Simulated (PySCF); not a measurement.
A molecule has these computed properties:

| Property | Result |
|---|---|
| highest occupied level (B3LYP/def2-TZVPD, PySCF; gas phase, geometry PBE-D3(BJ)/def2-TZVPD) | -16.00 eV |
| mean static polarisability (HF/def2-TZVPD, PySCF; gas phase, geometry PBE-D3(BJ)/def2-TZVPD) | 31.4 bohr³ |
| orbital gap (B3LYP/def2-TZVPD, PySCF; gas phase, geometry PBE-D3(BJ)/def2-TZVPD) | 6.17 eV |
| mean static polarisability (B3LYP/def2-TZVPD, PySCF; gas phase, geometry PBE-D3(BJ)/def2-TZVPD) | 32.0 bohr³ |
| orbital gap (PBE/def2-TZVPD, PySCF; gas phase, geometry PBE-D3(BJ)/def2-TZVPD) | 4.54 eV |
| highest occupied level (PBE/def2-TZVPD, PySCF; gas phase, geometry PBE-D3(BJ)/def2-TZVPD) | -15.04 eV |
| orbital gap (HF/def2-TZVPD, PySCF; gas phase, geometry PBE-D3(BJ)/def2-TZVPD) | 12.56 eV |
| mean static polarisability (PBE/def2-TZVPD, PySCF; gas phase, geometry PBE-D3(BJ)/def2-TZVPD) | 32.4 bohr³ |
| highest occupied level (HF/def2-TZVPD, PySCF; gas phase, geometry PBE-D3(BJ)/def2-TZVPD) | -18.80 eV |

Task: Identify it.
(A) BeClI (SMILES [Cl][Be][I])
(B) ClSi+ (SMILES [Si+]Cl)
(C) HCl2FSi (SMILES F[SiH](Cl)Cl)
(D) Cl3Hf+ (SMILES [Cl][Hf+]([Cl])[Cl])

Result: B, ClSi+ (SMILES [Si+]Cl), run as a closed-shell singlet. The others differ: BeClI (SMILES [Cl][Be][I]) has highest occupied level -7.96 eV (B3LYP/def2-TZVPD, PySCF; gas phase, geometry B3LYP-D3(BJ)/def2-TZVP) and mean static polarisability 64.3 bohr³ (B3LYP/def2-TZVPD, PySCF; gas phase, geometry B3LYP-D3(BJ)/def2-TZVP); HCl2FSi (SMILES F[SiH](Cl)Cl) has highest occupied level -9.40 eV (B3LYP/def2-TZVPD, PySCF; gas phase, geometry ωB97X-D3(BJ)/def2-SVP) and mean static polarisability 52.5 bohr³ (B3LYP/def2-TZVPD, PySCF; gas phase, geometry ωB97X-D3(BJ)/def2-SVP); Cl3Hf+ (SMILES [Cl][Hf+]([Cl])[Cl]) has mean static polarisability 75.4 bohr³ (PBE/def2-TZVPD, PySCF; gas phase, geometry B3LYP-D3(BJ)/def2-SVP) and orbital gap 3.45 eV (PBE/def2-TZVPD, PySCF; gas phase, geometry B3LYP-D3(BJ)/def2-SVP).
